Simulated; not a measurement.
## Computed properties of FeBiO3

FeBiO3:
```cif
data_Bi2Fe2O6
_chemical_formula_sum 'Bi2 Fe2 O6'
_space_group_name_H-M_alt 'P 1'
_space_group_IT_number 1
_cell_length_a 5.61367
_cell_length_b 5.61367
_cell_length_c 5.61367
_cell_angle_alpha 60.375
_cell_angle_beta 60.375
_cell_angle_gamma 60.375
loop_
_space_group_symop_operation_xyz
  'x, y, z'
loop_
_atom_site_label
_atom_site_type_symbol
_atom_site_fract_x
_atom_site_fract_y
_atom_site_fract_z
_atom_site_occupancy
Bi1 Bi 0.27546 0.27546 0.27546 1
Bi2 Bi 0.72454 0.72454 0.72454 1
Fe1 Fe 0.00000 0.00000 0.00000 1
Fe2 Fe 0.50000 0.50000 0.50000 1
O1 O 0.82675 0.67079 0.27641 1
O2 O 0.27641 0.82675 0.67079 1
O3 O 0.67079 0.27641 0.82675 1
O4 O 0.17325 0.32921 0.72359 1
O5 O 0.72359 0.17325 0.32921 1
O6 O 0.32921 0.72359 0.17325 1
```
The run is spin-polarised; directions of the spins, atom by atom: 0 0 ↑ ↓ 0 0 0 0 0 0.

Space group R-3 (No. 148); conventional cell a = b = 5.6454 Å, c = 13.7116 Å, α = β = 90.00°, γ = 120.00°.

Method: the unnamed program at the PBE level (PAW). Geometry: relaxed at this level of theory. Other levels are named where they apply.

**Cell and energy**

| Item | Result |
|---|---|
| Volume per atom | 12.62 Å³ |
| Density | 8.24 g/cm³ |
| Formation energy from the elements (no fitted shifts) | -1.15 eV/atom |

**Electronic structure**

| Quantity | Value |
|---|---|
| Band gap | 0.43 eV (indirect) |
| Valence-band maximum | at L |
| Conduction-band minimum | at T |
| Smallest direct gap on the standard path | 0.50 eV |
| Electron effective mass | 1.7, 1.7, 1.8 mₑ (principal values) |
| Hole effective mass | 0.31, 0.93, 1.7 mₑ (principal values) |

**Magnetism**

| Property | Result |
|---|---|
| Magnetic order | antiferromagnetic |
| Net moment | 0.00 μB per atom |

The start of the workflow was typed in or built on a structure type; neither database checked (COD, Materials Project) lists it. It is not the phase usual at ambient conditions (space group No. 161). The PBE relaxation kept the symmetry of its start, as lowered by the spin order; its stability against distortions is not shown here. The final state is antiferromagnetic, chosen from 4 collinear starts compared on coarse meshes (ties went to the first, and starts can fall back to one state), not a proven ground state. The volume moved by 16 % from the start of the relaxation. No Hubbard U is applied. Point labels and valley counts follow the cell and symmetry of the run, lower than the named group. The references are the lowest solids computed at this level, not always the standard phases (solids in place of the gases). Scalar-relativistic: spin–orbit coupling is off unless named, which matters more the heavier the elements.

Potentials: the later of the program's two PAW sets.
